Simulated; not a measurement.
Settings compared: Ta₂TeI₆

The input file (plane waves):

```yaml
crystal:
  lattice:
    - [0.0, 5.5278, 5.5278]
    - [5.5278, 0.0, 5.5278]
    - [5.5278, 5.5278, 0.0]
  atoms:
    - { symbol: I, position: [0.75, 0.25, 0.25] }
    - { symbol: I, position: [0.25, 0.75, 0.25] }
    - { symbol: I, position: [0.25, 0.75, 0.75] }
    - { symbol: I, position: [0.75, 0.25, 0.75] }
    - { symbol: I, position: [0.25, 0.25, 0.75] }
    - { symbol: I, position: [0.75, 0.75, 0.25] }
    - { symbol: Ta, position: [0.25, 0.25, 0.25] }
    - { symbol: Ta, position: [0.75, 0.75, 0.75] }
    - { symbol: Te, position: [0.0, 0.0, 0.0] }
  symmetry: { tolerance: 0.0003 }
kpoints:
  mp_grid: { grid: [3, 3, 3], shift: [0, 0, 0] }
magnetization:
  spin_polarized: false
scf:
  occupations: { method: fermi_dirac, width: 0.0977 }
hamiltonian:
  pseudopotentials: { kind: paw }
  xc: r2scan
total_charge: -2
basis:
  ecutwfc: 500
output:
  forces: true
  stress: true
  eigenvalues: true
  write_density: true
  write_potential: true
  elf: true
  volumetric_format: npy
```

Launch command:

```bash
dft run input.yaml --threads 1 --pin off --max-ram 2560MiB --backend cpu --events-out ev --progress --plain --runs-dir out
```

Origin of the cell: a known structure type with other elements, at an estimated volume, so it need not be a known compound.

Output of this run (shortened):

```
SCF iter   1: F=—  HF=-72023.262165 eV  Δρ=3.66e-2  dr2=1.31e1  dr2_τ=1.16e-1
SCF iter   2: F=—  HF=-72021.114025 eV  Δρ=1.85e-2  dr2=2.09e0  dr2_τ=7.18e-2  defer=4
SCF iter   3: F=—  HF=-72020.607724 eV  Δρ=8.19e-3  dr2=2.32e-1  dr2_τ=2.07e-2  defer=4
SCF iter   4: F=—  HF=-72020.698476 eV  Δρ=7.12e-3  dr2=1.12e-1  dr2_τ=8.46e-3  defer=4
SCF iter   5: F=—  HF=-72020.797919 eV  Δρ=2.67e-3  dr2=2.65e-2  dr2_τ=1.00e-3  defer=4
[… 2 lines left out …]
SCF iter   8: F=—  HF=-72020.813721 eV  Δρ=1.31e-4  dr2=6.16e-5  dr2_τ=1.46e-6  defer=3
SCF iter   9: F=—  HF=-72020.813941 eV  Δρ=4.96e-5  dr2=7.75e-6  dr2_τ=2.59e-7  defer=3
SCF iter  10: F=—  HF=-72020.813941 eV  Δρ=3.14e-5  dr2=1.78e-6  dr2_τ=1.09e-7  defer=3
SCF iter  11: F=—  HF=-72020.813942 eV  Δρ=4.27e-6  dr2=1.62e-7  dr2_τ=7.75e-9  defer=3
SCF iter  12: F=-72020.813942 eV  HF=-72020.813942 eV  Δρ=2.55e-6  dr2=4.58e-8  dr2_τ=1.16e-9
SCF 1 converged in 12 iterations: F = -72020.813942 eV  dr2 = 4.58e-8
SCF converged after 12 iterations
Free energy (F): -72020.813942 eV
Harris-Foulkes:  -72020.813942 eV  (|F-HF|=1.67e-8)
Internal energy: -72020.307017 eV  (E = F + TS)
E sigma→0 (E₀):  -72020.560480 eV
Entropy (-TS):   -0.506925 eV (-56.325 meV/atom)
Fermi energy:    8.336500 eV
--- Per-component energies (eV) ---
  E_band       = -3119.567722
  E_kinetic    = 2058.114479
  E_local      = -15625.947079  (includes V_loc(G=0)·N_el)
  E_nonlocal   = -825.118823
  E_hartree    = 7888.430786
  E_xc         = -1256.500614
  E_vxc        = -1403.065281  (∫ρ·V_xc dr)
  E_paw        = -50555.230448  (= ΣΔE_a)
  E_vpaw       = -3178.856488  (= ΣTr[D̂ρ^β])
  E_aug_tail   = -0.000076  (compensation charges beyond the density's cutoff)
  E_vtau       = 78.446994  (kinetic-family band-sum trace: ∫τ·v_τ [+ j·A + Jᵃ·Aᵃ] dr)
  E_ewald      = -13703.265855
  E_core_change = -0.789387  (= ΣΔE_core)
  E_smearing   = -0.506925  (= −TS)
  E_deformation_potential = -24.762452  (in the stress; not in F)
  Σ components = -72020.813942   (vs F -72020.813942, Δ=0.00e0)
--- Forces (eV/Å), atoms counted from 1 ---
[… 4 lines left out …]
  atom   5  I      0.000000    -0.000000     1.960675
  atom   6  I      0.000000     0.000000    -1.960675
  atom   7  Ta    -0.000000     0.000000     0.000000
  atom   8  Ta    -0.000000    -0.000000     0.000000
  atom   9  Te     0.000000    -0.000000     0.000000
  max |Σ_I F_I| component: 2.15e-16 eV/Å
--- Stress (GPa, compression-positive) ---
        4.172807       0.000000       0.000000
       -0.000000       4.172807       0.000000
       -0.000000       0.000000       4.172807
  P = ⅓ Tr σ = 4.1728 GPa (41.728 kbar)
```

The same input was run again with these changes:

1. `hamiltonian.hubbard` default → { sites: [{ species: Ta, l: d, u_eff: 1.0 }], double_counting: fll }; `basis.xc_grid` default → 1
2. `scf.algorithm` default → density_mixing; `hamiltonian.xc` r2scan → rpbe
3. `total_charge` -2 → -3
4. `kpoints.mp_grid.grid` [3, 3, 3] → [3, 2, 4]; `scf.max_iter` default → 60

| run | end | SCF iterations | P (GPa) | max force component (eV/Å) | moment (μB) | ΔE(σ→0) (meV/atom) |
| --- | --- | --- | --- | --- | --- | --- |
| base | converged | 12 | – | 1.961 | – | 0 |
| 1 | converged | 13 | – | 1.896 | – | – |
| 2 | converged | 11 | – | 2.008 | – | – |
| 3 | converged | 12 | – | 2.185 | – | – |
| 4 | converged | 21 | – | 1.975 | – | -6.33 |

Energies are compared only where functional, datasets, charge and starting cell are the same.

Not properties of the system: run 4 (a mesh that breaks the symmetry).

Caveats of the base run: charged cell with a uniform background, whose pressure depends on convention; no moments, though an odd count or open d shells may carry them; no spin-orbit coupling, though heavy elements are present; the k mesh is coarse if the cell is a metal.

Run 2: forces of this functional can be a tenth off on datasets made under PBE.
Run 4: the k mesh keeps only part of the crystal's symmetry.

The base run took 33 s of wall time on 1 CPU thread(s) of a shared host, from the program's own first density.
